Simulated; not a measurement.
A plane-wave DFT run (scalar-relativistic PAW potentials unless the input names others): input and command.

```yaml
crystal:
  lattice:
    - [6.7115691112, 0.0, 0.0]
    - [-3.3557845556, 5.8123893496, 0.0]
    - [0.0, 0.0, 5.4842380334]
  atoms:
    - { symbol: Cs, position: [0.3333333333, 0.6666666667, 0.75] }
    - { symbol: Cs, position: [0.6666666667, 0.3333333333, 0.25] }
    - { symbol: Sb, position: [0.0, 0.0, 0.0] }
    - { symbol: Sb, position: [0.0, 0.0, 0.5] }
    - { symbol: O, position: [0.1312113945, 0.2624227889, 0.25] }
    - { symbol: O, position: [0.8687886055, 0.1312113945, 0.75] }
    - { symbol: O, position: [0.7375772111, 0.8687886055, 0.25] }
    - { symbol: O, position: [0.8687886055, 0.7375772111, 0.75] }
    - { symbol: O, position: [0.1312113945, 0.8687886055, 0.25] }
    - { symbol: O, position: [0.2624227889, 0.1312113945, 0.75] }
basis:
  ecutwfc: "51.4 Ry"
kpoints:
  mp_grid: { grid: [6, 6, 6] }
hamiltonian:
  xc: rpbe
scf:
  occupations: { method: gaussian, width: 0.02 }
output:
  forces: true
  eigenvalues: true
  stress: true
```

```bash
dft run input.yaml --threads 1 --pin off --max-ram 2560MiB --backend cpu --events-out ev --progress --plain --runs-dir out
```

Abridged log:
```
Basis set: ecut = 699.33262652 eV, 8981 PW (Γ), exchange–correlation on 120×120×96 points (8 copies of the dense FFT grid, shifted against one another)
Bands: 52, of which v1, the nominal top of the filled ones, is band 42 counted from 1 (41 counted from 0)
Symmetry: 24 space group operations
k-points: 28 of 216
SCF iter   1: F=—  HF=-27762.250666 eV  |F-HF|=—  |Δ(HF+E_count)|=         —  Δρ=3.03e-3  dr2=2.43e-2  ethr=1.77e-3  ⟨swp⟩=8.1  Hψ=7171  notcnv=0  defer=14
SCF iter   2: F=—  HF=-27762.245897 eV  |F-HF|=—  |Δ(HF+E_count)|=   4.77e-3  Δρ=1.53e-3  dr2=5.27e-3  ethr=2.89e-5  ⟨swp⟩=3.0  Hψ=3096  notcnv=0  defer=110
SCF iter   3: F=—  HF=-27762.245504 eV  |F-HF|=—  |Δ(HF+E_count)|=   3.93e-4  Δρ=5.67e-4  dr2=6.08e-4  ethr=6.27e-6  ⟨swp⟩=2.9  Hψ=2328  notcnv=0  defer=54
automatic band count: iteration 3 solves 50 bands in place of 52: the levels show a gap, and the empty bands left out lie too high to hold charge; the band table lists the bands solved (type scf.n_extra_bands for more)
SCF iter   4: F=—  HF=-27762.245452 eV  |F-HF|=—  |Δ(HF+E_count)|=   5.21e-5  Δρ=1.61e-4  dr2=6.59e-5  ethr=7.24e-7  ⟨swp⟩=2.4  Hψ=2073  notcnv=0  defer=54
SCF iter   5: F=—  HF=-27762.245771 eV  |F-HF|=—  |Δ(HF+E_count)|=   3.19e-4  Δρ=1.02e-4  dr2=1.78e-5  ethr=7.84e-8  ⟨swp⟩=2.0  Hψ=2526  notcnv=0  defer=54
SCF iter   6: F=—  HF=-27762.245769 eV  |F-HF|=—  |Δ(HF+E_count)|=   1.31e-6  Δρ=2.52e-5  dr2=8.82e-7  ethr=2.12e-8  ⟨swp⟩=2.0  Hψ=2494  notcnv=0  defer=54
SCF iter   7: F=-27762.245770 eV  HF=-27762.245770 eV  |F-HF|=1.61e-8  |Δ(HF+E_count)|=   1.16e-6  Δρ=3.73e-6  dr2=2.67e-8  ethr=1.19e-10  ⟨swp⟩=9.6  Hψ=7354  notcnv=0
SCF 1 converged in 7 iterations: F = -27762.245770 eV  dr2 = 2.67e-8
SCF converged after 7 iterations
Free energy (F): -27762.245770 eV
Harris-Foulkes:  -27762.245770 eV  (|F-HF|=1.61e-8)
Internal energy: -27762.245770 eV  (E = F + TS)
E sigma→0 (E₀):  -27762.245770 eV
Fermi energy:    5.855952 eV
--- Forces (eV/Å), atoms counted from 1 ---
  atom   1  Cs     0.00000000     0.00000000     0.00000000
  atom   2  Cs     0.00000000     0.00000000     0.00000000
  atom   3  Sb     0.00000000     0.00000000     0.00000000
  atom   4  Sb     0.00000000     0.00000000     0.00000000
  atom   5  O      0.00000000     0.19502831     0.00000000
  atom   6  O     -0.16889947     0.09751416     0.00000000
  atom   7  O     -0.16889947    -0.09751416     0.00000000
  atom   8  O      0.00000000    -0.19502831     0.00000000
  atom   9  O      0.16889947    -0.09751416     0.00000000
  atom  10  O      0.16889947     0.09751416     0.00000000
--- Stress (GPa, compression-positive) ---
        2.239688       0.000000       0.000000
        0.000000       2.239688       0.000000
        0.000000       0.000000       2.111547
  P = ⅓ Tr σ = 2.1970 GPa (21.970 kbar)
```

Apart from outputs, empty bands and the relaxation, which only the reference makes, the input differs from a reference run on usual settings in hamiltonian.xc: "pbe" → "rpbe"; basis.ecutwfc: 420 → "51.4 Ry". The reference, at the same geometry, ended its own course with pressure 0.01 GPa, largest force 0.002 eV/Å, gap on the mesh 2.30 eV. This run converged in 7 SCF iterations with a total energy on another zero, pressure 2.20 GPa, largest force 0.195 eV/Å, gap on the mesh 2.44 eV.

It took 15 s on 1 thread of AMD EPYC 9R45 96-Core Processor (Zen 5), with other jobs on the host, peak memory 0.94 GiB.